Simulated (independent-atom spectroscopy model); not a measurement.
Calculated for a thin film: kinematic factor at the mean atomic weight, Rutherford cross section in the laboratory frame with L'Ecuyer screening, area = atoms × cross section. Energy loss, isotope splitting and nuclear resonances are left out, resolution is ideal, and atoms about as light as the ion give no peak. Conditions: 1.5 MeV ⁴He ions, scattering angle 165°.

**Question.** Every element of the compound shows at least one peak. Which elements are present, and in what ratio?

```csv
energy (keV),relative intensity
112,0.52
472,5.3
1262,100.0
```

In this model the signal per atom, relative to the largest, is 0.00260 for the peak at 112, 0.0263 for the peak at 472, 1.00 for the peak at 1262.

**Answer.** Li₂ZrN₂. Assignments: 112 Li, 472 N, 1262 Zr. Intensity over signal per atom gives Li 0.52/0.00260 ≈ 200, N 5.3/0.0263 ≈ 200, Zr 100.0/1.00 ≈ 100, in the ratio 2 : 2 : 1.
